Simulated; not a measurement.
# Harmonic thermodynamics of Al2SbP

Theory: DFT PBEsol, scalar-relativistic, plane waves, PAW. Settings: 420 eV plane-wave cutoff, Γ-centred 12×12×6 mesh, fixed occupations. No spin polarisation. Phonons by linear response, acoustic sum rule imposed.

Relaxed structure:
```cif
data_structure
_symmetry_space_group_name_H-M 'P3m1'
_symmetry_Int_Tables_number 156
_cell_length_a 4.0904
_cell_length_b 4.0904
_cell_length_c 6.7646
_cell_angle_alpha 90.000
_cell_angle_beta 90.000
_cell_angle_gamma 120.000
_cell_volume 98.02
loop_
_atom_site_label
_atom_site_type_symbol
_atom_site_symmetry_multiplicity
_atom_site_Wyckoff_symbol
_atom_site_fract_x
_atom_site_fract_y
_atom_site_fract_z
_atom_site_occupancy
Al1 Al 1 b 0.33333 0.66667 0.02580 1
Al2 Al 1 c 0.66667 0.33333 0.47687 1
Sb1 Sb 1 c 0.66667 0.33333 0.86982 1
P1 P 1 b 0.33333 0.66667 0.37751 1
```

The cell was built by swapping an element in a database structure (itself possibly hypothetical) and relaxing; it need not be the stable form of this composition. The run warned that the force constants aren't converged on this k mesh, so the frequencies and all that is formed from them are rough.

Force constants from linear response on a 3×3×2 q mesh, interpolated to a fine mesh.

Q: What is the zero-point energy per atom?

A: 44.2 meV.

Q: How large are the vibrational entropy and heat capacity at 300 K?

A: S = 3.38 k_B and C_V = 2.64 k_B per atom, 88 % of the Dulong–Petit value.

Q: Tabulate them against temperature.

A:
```tsv
T (K)	F_vib (meV/atom)	S (k_B/atom)	C_V (k_B/atom)
100	40.5	1.09	1.39
200	25.4	2.37	2.29
300	0.4	3.38	2.64
400	-32.2	4.16	2.78
500	-70.9	4.79	2.86
600	-114.5	5.32	2.90
700	-162.3	5.76	2.93
800	-213.7	6.16	2.94
900	-268.3	6.50	2.95
1000	-325.7	6.82	2.96
```

Cost: 1 run of about 92 core-minutes, on Intel Xeon Processor @ 2.50GHz (Skylake/Cascade Lake) (shared hosts).